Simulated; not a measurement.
Problem. Free-standing double layers of SrO (two square Sr–O planes, P4/nmm) and CaO (two honeycomb Ca–O planes, P-3m1), both hypothetical, are relaxed with PBE in a plane-wave PAW code. Aligned at the vacuum level, what band offsets and what type of junction result?

Solution. SrO: VBM -3.28, CBM -1.25 eV; CaO: VBM -4.19, CBM -1.38 eV. Valence offset 0.91 eV (SrO higher), conduction offset 0.13 eV (CaO lower): type II (staggered).

Natural alignment of Kohn–Sham levels: no interface dipole, strain or quasiparticle shift.

All cells were relaxed under the symmetry of their starts (and spin orders); stability against distortions was not tested throughout. Scalar-relativistic: spin–orbit coupling is off unless named, which matters more the heavier the elements. Constructed layers (a layer type filled with these elements): SrO, square layer; CaO, P-3m1 layer.

Potentials: the later of the program's two PAW sets.

Edges and masses are those of Kohn–Sham bands, whose gap is no quasiparticle gap.
